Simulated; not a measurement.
With the unnamed program at the PBEsol level (PAW), Ge in the hexagonal phase (P6_3/mmc; Ge on 4f) relaxes to a = 3.998 Å, c = 6.594 Å. Ge has 4 nearest neighbours from 2.45 Å (tetrahedral).

Electronic character: no gap, with almost no states at the Fermi level (zero-gap or semimetallic).

An equation-of-state fit gives a bulk modulus of 67.6 GPa. The relaxed-ion elastic constants in GPa are C11 = 136, C12 = 38.4, C13 = 25.5, C33 = 157, C44 = 38.3. The elastic constants imply a Debye temperature near 346 K.

The workflow started from a Materials Project entry (that database holds measured and hypothetical structures alike); the Crystallography Open Database copy checked does not list it. It is not the phase usual at ambient conditions (space group No. 227). The cell was relaxed with PBEsol under the symmetry of its start; whether a distortion lowers the energy is not shown. As this level gives no gap, shear constants depend on the k-mesh and smearing (Fermi–Dirac, 0.1 eV here). Scalar-relativistic: spin–orbit coupling is off unless named, which matters more the heavier the elements.

Potentials: the later of the program's two PAW sets.
